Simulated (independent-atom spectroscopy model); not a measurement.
X-ray reflectivity of MoS₂ / SrTiO₃

Model calculation of the specular X-ray reflectivity by Parratt recursion with Névot-Croce roughness and Henke factors; no beam divergence or background; θ is the grazing angle of incidence, not 2θ. Photon energy 8047.8 eV; layers from the top.

```csv
layer,density (g/cm³),thickness (nm),roughness of its top (nm)
MoS₂,4.57,2.33,0.45
SrTiO₃,5.12,substrate,0.55
```

```
θ (°)  log₁₀ R
  0.1    -0.01
 0.15    -0.02
  0.2    -0.04
 0.25    -0.06
  0.3    -0.13
 0.35    -0.86
  0.4    -1.32
 0.45    -1.65
  0.5    -1.92
 0.55    -2.15
  0.6    -2.36
 0.65    -2.55
  0.7    -2.72
 0.75    -2.88
  0.8    -3.03
 0.85    -3.16
  0.9    -3.29
 0.95    -3.41
    1    -3.51
 1.05    -3.62
  1.1    -3.71
 1.15    -3.80
  1.2    -3.89
 1.25    -3.97
  1.3    -4.05
 1.35    -4.13
  1.4    -4.21
 1.45    -4.28
  1.5    -4.36
 1.55    -4.43
  1.6    -4.51
 1.65    -4.58
  1.7    -4.66
 1.75    -4.74
  1.8    -4.82
 1.85    -4.90
  1.9    -4.98
 1.95    -5.06
    2    -5.14
 2.05    -5.23
```

The reflectivity stays below one half from 0.35° on. Away from its ends the grid shows no minima deeper than 0.02 in log₁₀ R, and log₁₀ R is -5.2 at 2.05°.
